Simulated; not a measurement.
LiZn$_{3}$ in space group Fm-3m (No. 225; Li on 4a, Zn on 8c, Zn on 4b), the unnamed program at the PBE level (PAW), all energies at zero smearing, with the estimated change up to a 700 eV cutoff added, with one set of potentials and settings (totals compare only within such a set). Cell of 4 atoms (1 Li, 3 Zn): -10162.439 eV.

```tsv
element	reference phase	E (eV/atom)
Li	Fm-3m, 1 atoms in the cell	-204.6902
Zn	C2/m, 3 atoms in the cell	-3319.0295
```

Formation energy per atom, worked out: (-10162.439 − 1×(-204.6902) − 3×(-3319.0295))/4 = -0.165 eV/atom (-16 kJ per mol of atoms), at 0 K, without zero-point energy or fitted corrections.

The workflow started from a Materials Project entry (that database holds measured and hypothetical structures alike); the Crystallography Open Database copy checked does not list it. With Li and Zn taken as one species the cell has the higher symmetry Im-3m, so it may be an ordered model of a mixed-site phase. Its standing as an ambient phase is unchecked. Symmetry was held in the PBE relaxation; whether a distortion lowers the energy is not shown. The references are the lowest solids computed at this level, not always the standard phases.

Potentials: the later of the program's two PAW sets.
